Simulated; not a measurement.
Ga2PN in space group P3m1 (No. 156; Ga on 1a, Ga on 1c, P on 1a, N on 1c) at seven volumes, DFT-r²SCAN with PAW potentials, shape and atoms relaxed at each. One row is withheld.

```tsv
V (Å³/atom)	P (GPa)
14.200	13.36
14.668	?
15.136	3.76
15.605	0.00
16.073	-3.19
16.541	-5.91
17.009	-8.21
```

Task: Fit the shown pressures and predict the withheld one.

Result: Third-order Birch–Murnaghan: P = (3/2)B₀(x^(7/2) − x^(5/2))[1 + (3/4)(B′ − 4)(x − 1)] with x = (V₀/V)^(2/3). Least squares on the six rows gives V₀ = 15.605 Å³/atom, B₀ = 115.1 GPa, B′ = 4.38. At V = 14.668, x = 1.0421 and P = 8.16 GPa. The run itself gave 8.17 GPa.

The start of the workflow was typed in or built on a structure type; neither database checked (COD, Materials Project) lists it. Its standing as an ambient phase is unchecked. The r²SCAN relaxation kept the symmetry of its start; whether a distortion lowers the energy is not shown.

Potentials: the earlier of the program's two PAW sets. The files were generated under PBE; for other functionals the program regenerates the frozen cores, and for LDA and PBEsol the local potential too.
